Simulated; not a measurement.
AlCu (space group C2/m)

```
AlCu
1.0
    4.06181     0.00000     0.00000
   -2.02843     5.96940     0.00000
   -2.02914    -2.05941     5.61310
Al Cu
5 5
Direct
  0.00000   0.50000   0.50000
  0.69525   0.85067   0.53995
  0.30475   0.14933   0.46005
  0.38288   0.76058   0.00513
  0.61712   0.23942   0.99487
  0.00000   0.00000   0.00000
  0.01906   0.27692   0.76097
  0.98094   0.72308   0.23903
  0.33657   0.44624   0.22723
  0.66343   0.55376   0.77277
```

The slice is a (100) plane (indices of the conventional cell) through the point (0.695, 0.851, 0.540) (fractional), spanned by u = [100] and v = [111] in vectors of this cell: u (4.06 Å) and v (6.84 Å, at 90° to u). It covers one period; positions are fractions (u, v).

The numbers are results of PBEsol (plane waves to 420 eV, PAW, scalar-relativistic), not measurements. k mesh 12×7×7. These are valence fields of a PAW run, semicore shells included where kept as valence: close to a nucleus they are smooth pseudo fields. AlCu is run without spin polarisation. AlCu was relaxed with its symmetry unable to fall. The relaxation of AlCu began in P-1 and ended in this group.

Three fields on this plane, each scaled to ten steps between its own extremes (0 low, 9 high; the total valence density on a logarithmic scale, the potential cut 8 eV below its top; x marks points blanked near nuclei; v = 0 in the bottom row):

Map A
```
|xxx6555556xx|
|xxx6677766xx|
|777789x98777|
|87779xxx9777|
|xx878xxx878x|
|xxx8789878xx|
|xxx8667668xx|
|xxx7666667xx|
|xx976xxx679x|
|8876xxxxx678|
|7777xxxxx777|
|8877xxxxx778|
|9977xxxxx779|
|99765xxx5679|
|886543334568|
|775421112457|
|775310001357|
|xxx4200024xx|
|xxx4311134xx|
|xxx5433345xx|
```

Map B
```
|xxx9754579xx|
|xxx8633368xx|
|888632x23688|
|44542xxx2454|
|xx132xxx231x|
|xxx2311132xx|
|xxx1443441xx|
|xxx2566652xx|
|xx147xxx741x|
|1147xxxxx741|
|3468xxxxx864|
|1258xxxxx852|
|1148xxxxx841|
|11367xxx7631|
|224554345542|
|665431113456|
|997520002579|
|xxx5210125xx|
|xxx6422246xx|
|xxx7644467xx|
```

Map C
```
|xxx0688860xx|
|xxx4655564xx|
|004651x15640|
|34663xxx3664|
|xx464xxx464x|
|xxx5532355xx|
|xxx4766674xx|
|xxx4654564xx|
|xx142xxx241x|
|3453xxxxx354|
|6660xxxxx066|
|5550xxxxx055|
|1352xxxxx253|
|13552xxx2563|
|457875457875|
|567898889876|
|014799999741|
|xxx4899984xx|
|xxx0799970xx|
|xxx0699960xx|
```

Assign the maps to these fields: electron localisation function (ELF); valence electron density; electrostatic potential energy of an electron, from the cell's mean.

A is the valence electron density; B is the electron localisation function (ELF); C is the electrostatic potential energy of an electron, from the cell's mean.
